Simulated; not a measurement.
# How far is this Cd2TeSe5 from the hull?

Level of theory: DFT PBE, scalar-relativistic, plane waves, PAW. All cells share a 420 eV cutoff and Γ-centred k meshes spaced about 0.3 Å⁻¹ or finer (0.25 for metals, 2π included). No spin polarisation.

Energies over the elements count from the elements' standard structures at the same level, with no fitted energy shifts.

Temperature and zero-point effects are left out. Weakly bound directions are ill-defined at this level, which has no dispersion term (TeSe2 C2). These runs have no spin–orbit coupling, which can matter for Te. The reference forms of Se and Te are held partly by dispersion forces, which this level lacks.

The competitors are the elements and 9 reference phases of this chemical system (from databases or known types, among them Cd2TeSe, Cd4Te3Se, Cd4TeSe3, CdSe, CdSe2, CdTe, Te3Se, TeSe), relaxed at the same level; other known phases may be missing.

The candidate was reached from: Li2BiF5 type (I4/m).

Space group I4/m (No. 87). a = 7.700 Å, b = 7.700 Å, c = 6.965 Å, α = 90.00°, β = 90.00°, γ = 90.00°
| atom | site | symmetry | x | y | z |
| --- | --- | --- | --- | --- | --- |
| Cd | 4d | -4.. | 0.5000 | 0.0000 | 0.2500 |
| Te | 2a | 4/m.. | 0.0000 | 0.0000 | 0.0000 |
| Se | 8h | m.. | 0.6867 | 0.1968 | 0.0000 |
| Se | 2b | 4/m.. | 0.0000 | 0.0000 | 0.5000 |

Question: Where does it stand against these competitors?

Answer: Not stable. Its formation energy is -0.187 eV/atom. The lowest competing mixture at this composition is this:

```csv
phase,space group,source,share of atoms,ΔE_f (eV/atom)
Se,-,element,0.1250,0.000
CdSe,F-43m (No. 216),Materials Project,0.5000,-0.633
TeSe2,C2 (No. 5),Materials Project,0.3750,-0.010
```

The mixture lies at -0.320 eV/atom, and the candidate lies 133 meV/atom above it. It is metastable at best. Phonons aren't part of this comparison.
